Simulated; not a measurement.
Cd₂P₃I in space group C2/c (No. 15; Cd on 8f, P on 4e, P on 8f, I on 4e) at seven volumes, plane-wave PAW r²SCAN, shape and atoms relaxed at each. One row is withheld.

```tsv
V (Å³/atom)	P (GPa)
22.060	6.04
22.787	?
23.514	1.68
24.242	0.00
24.969	-1.42
25.696	-2.61
26.423	-3.60
```

Question: Fit the shown pressures and predict the withheld one.

Answer: P = (3/2)B₀(x^(7/2) − x^(5/2))[1 + (3/4)(B′ − 4)(x − 1)] with x = (V₀/V)^(2/3). Least squares on the six rows gives V₀ = 24.241 Å³/atom, B₀ = 51.3 GPa, B′ = 4.73. At V = 22.787, x = 1.0421 and P = 3.67 GPa. The run itself gave 3.68 GPa.

The first step of the workflow began from a Materials Project structure, measured or hypothetical; the Crystallography Open Database copy checked does not list it. COD files the formula under space group No. 9, a subgroup of C2/c, so that entry may be the same structure described in lower symmetry, or this cell may be another polymorph or a model. Whether it is the stable phase at ambient conditions was not checked. The r²SCAN relaxation kept the symmetry of its start; its stability against distortions is not shown here. Scalar-relativistic: spin–orbit coupling is off unless named, which matters more the heavier the elements.

Potentials: the later of the program's two PAW sets.
